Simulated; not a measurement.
input.yaml:

```yaml
crystal:
  lattice:
    - [3.588652571, 0.0, 0.0]
    - [0.0, 3.588652571, 0.0]
    - [0.0, 0.0, 3.588652571]
  atoms:
    - { symbol: Pa, position: [0.0, 0.0, 0.0], spin: 0.05 }
    - { symbol: Ga, position: [0.5, 0.5, 0.5] }
basis:
  ecutwfc: 420
  ecutrho_ratio: 4
kpoints:
  mp_grid: { grid: [10, 10, 10] }
hamiltonian:
  xc: pbe
scf:
  occupations: { method: gaussian, width: 0.05 }
output:
  forces: true
  stress: true
  eigenvalues: true
  populations: true
magnetization:
  spin_polarized: true
```

The cell came from substitution into a structure type; no database entry of this phase was matched, which doesn't show that none exists.

The output:

```
band count auto-derived: 23 (N_el = 26.0; filled up to band 13; 18 by the electrons, moments and atoms)
Pseudopotentials: kind: paw
Pseudopotential: Pa, paw, valence charge 13, recommended cutoff 420 eV (normal), Pa.paw
Pseudopotential: Ga, paw, valence charge 13, recommended cutoff 420 eV (normal), Ga.paw
Crystal: 2 atoms, lattice volume = 46.216 Å³
Basis set: ecut = 420 eV, 895 PW (Γ), exchange–correlation on 48×48×48 points (8 copies of the dense FFT grid, shifted against one another)
Bands: 23, of which v1, the nominal top of the filled ones, is band 13 counted from 1 (12 counted from 0)
Symmetry: 48 space group operations
Space group: Pm-3m (ITA 221), of the structure as read, at distance tolerance 3.6e-5 Å
Magnetic group: BNS 221.92 (UNI 1594), of the structure as read, at distance tolerance 3.6e-5 Å
k-points: 56 of 1000
Initial density: superposition of atomic densities (chi_scale 0.1, normalization cell)
Starting moments: Σ|m| = 0.05 μB on 1 of 2 sites
Initial wavefunctions: pseudopotential atomic-orbital guess
Functional: x = pbe(κ = 0.804, μ = 0.21951), c = pbe(β = 0.06672)
iter 1 solved again at ethr=2.66e-3 eV; its pass at ethr=3.10e-3 eV (dr2=6.92e-1 eV) is discarded
```

SCF trace (energy estimate counted from the last row):
| iteration | ΔE (eV) | density residual (eV) | M (μB) |
| --- | --- | --- | --- |
| 1 | -0.331 | 6.96e-1 | 0.318 |
| 2 | -0.172 | 3.84e-1 | 0.261 |
| 3 | 7.7e-04 | 2.01e-2 | 0.085 |
| 4 | 0.020 | 2.81e-3 | 0.060 |
| 5 | 0.007 | 2.72e-3 | 0.022 |
| 6 | 1.4e-03 | 9.86e-4 | 0.010 |
| 7 | 3.2e-05 | 2.32e-5 | 0.003 |
| 8 | 1.0e-06 | 7.49e-7 | 0.001 |
| 9 | 0.000 | 1.15e-8 | 0.000 |
| 10 | 0.000 | 4.26e-8 | 0.000 |
| 11 | 0.000 | 2.90e-9 | 0.000 |
| 12 | 0.000 | 1.07e-9 | 0.000 |

```
SCF 1 converged in 12 iterations: F = -17431.026011 eV  dr2 = 1.07e-9
SCF converged after 12 iterations
Magnetization: 0.0000 μB (13.0000 up, 13.0000 down)
Absolute magnetization: 0.0000 μB (∫|ρ↑−ρ↓|, with the PAW one-centre terms)
Per-site moments (μB) at R_I (Å): [(0.00001, 1.28199), (0.00000, 1.28199)]
Free energy (F): -17431.026011 eV
E sigma→0 (E₀):  -17431.024398 eV
Entropy (-TS):   -0.003227 eV (-1.613 meV/atom)
Fermi energy:    14.888395 eV
--- Per-component energies (eV) ---
  E_band       = 25.814420
  E_kinetic    = 361.969071
  E_local      = -2168.767984  (includes V_loc(G=0)·N_el)
  E_nonlocal   = 612.018547
  E_hartree    = 981.396072
  E_xc         = -304.103970
  E_vxc        = -236.051554  (∫ρ·V_xc dr)
  E_paw        = -14445.694391  (= ΣΔE_a)
  E_vpaw       = -506.145936  (= ΣTr[D̂ρ^β])
  E_aug_tail   = -0.000097  (compensation charges beyond the density's cutoff)
  E_ewald      = -2467.840034
  E_smearing   = -0.003227  (= −TS)
--- Forces (eV/Å), atoms counted from 1 ---
  atom   1  Pa     0.00000000     0.00000000     0.00000000
  atom   2  Ga     0.00000000     0.00000000     0.00000000
--- Stress (GPa, compression-positive) ---
       -3.417607       0.000000       0.000000
        0.000000      -3.417607       0.000000
        0.000000       0.000000      -3.417607
  P = ⅓ Tr σ = -3.4176 GPa (-34.176 kbar)
--- Löwdin populations: 2 sites ---
  site symbol       q [e]    m [muB]
     0     Pa     13.0709     0.0000
     1     Ga     12.9026     0.0000
```

In short (PBE): pressure -3.4 GPa, gap on the mesh zero (metallic), no spin moment left.

Scalar-relativistic only: spin–orbit splittings of the heavy atoms' levels are missing.

Timing: of two timed runs behind this (inputs of 2 atoms), the shorter needed 29 s of wall time and the longer 54 s, on 2 threads (processor not recorded). For example: PBE single point, 29 s. The program was a development build.
